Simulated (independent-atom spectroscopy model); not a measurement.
# X-ray reflectivity of Ru / WSe₂ / InP

Model calculation of the specular X-ray reflectivity by Parratt recursion with Névot-Croce roughness and Henke factors; no beam divergence or background; θ is the grazing angle of incidence, not 2θ. Photon energy 10000 eV; layers from the top.

| layer | density (g/cm³) | thickness (nm) | roughness of its top (nm) |
| --- | --- | --- | --- |
| Ru | 12.1 | 11.1 | 0.68 |
| WSe₂ | 8.41 | 6.43 | 0.25 |
| InP | 4.81 | substrate | 0.99 |

(θ (°), log₁₀ R): (0.100, -0.01), (0.150, -0.02), (0.200, -0.03), (0.250, -0.04), (0.300, -0.07), (0.350, -0.15), (0.400, -0.45), (0.450, -1.03), (0.500, -1.97), (0.550, -1.71), (0.600, -1.59), (0.650, -1.89), (0.700, -2.64), (0.750, -3.11), (0.800, -2.70), (0.850, -2.63), (0.900, -2.74), (0.950, -3.02), (1.000, -3.69), (1.050, -4.51), (1.100, -3.57), (1.150, -3.36), (1.200, -3.46), (1.250, -3.83), (1.300, -4.66), (1.350, -5.36), (1.400, -4.36), (1.450, -4.12), (1.500, -4.15), (1.550, -4.40), (1.600, -4.92), (1.650, -5.37), (1.700, -4.95), (1.750, -4.73), (1.800, -4.73), (1.850, -4.90), (1.900, -5.19), (1.950, -5.43), (2.000, -5.37), (2.050, -5.25)

The reflectivity stays below one half from 0.4° on. Away from its ends the grid shows 6 minima deeper than 0.02 in log₁₀ R, and log₁₀ R is -5.2 at 2.05°.
